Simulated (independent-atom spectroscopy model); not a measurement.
**ThRh: electron-excited X-ray lines**

Material: ThRh, density 11.945 g/cm³ (from a DFT-relaxed cell). Calculated thin-foil intensities (RBEB ionisation, xraylib yields and rates) for an ideal detector. Only a fixed set of main lines is modelled (Kα, Kβ; from Sc Lℓ, Lη, Lα, Lβ1-4,6,15, Lγ1-3; from Gd Mα and Mβ, which are rough), and Siegbahn partners within 80 eV are merged at their weighted mean. Lines under 0.5 % are left out.

Conditions: 120 keV beam, spectrum up to 20 keV.

| energy (keV) | assignment | relative intensity |
| --- | --- | --- |
| 2.377 | Rh Lℓ | 2.2 |
| 2.519 | Rh Lη | 0.64 |
| 2.696 | Rh Lα1,2 | 58.7 |
| 2.834 | Rh Lβ1 | 21.3 |
| 2.906 | Rh Lβ3,4 | 4.9 |
| 2.996 | Th Mα1,2 | 100.0 |
| 3.001 | Rh Lβ2,15 | 3.9 |
| 3.144 | Rh Lγ1 | 1.5 |
| 3.147 | Th Mβ | 58.3 |
| 3.364 | Rh Lγ2,3 | 0.85 |
| 11.118 | Th Lℓ | 2.5 |
| 12.809 | Th Lα2 | 4.3 |
| 12.968 | Th Lα1 | 37.9 |
| 14.970 | Th Lβ6 | 0.64 |
| 15.619 | Th Lβ2,15 | 8.7 |
| 15.641 | Th Lβ4 | 1.8 |
| 16.202 | Th Lβ1 | 13.2 |
| 16.426 | Th Lβ3 | 1.6 |
| 18.980 | Th Lγ1 | 2.9 |
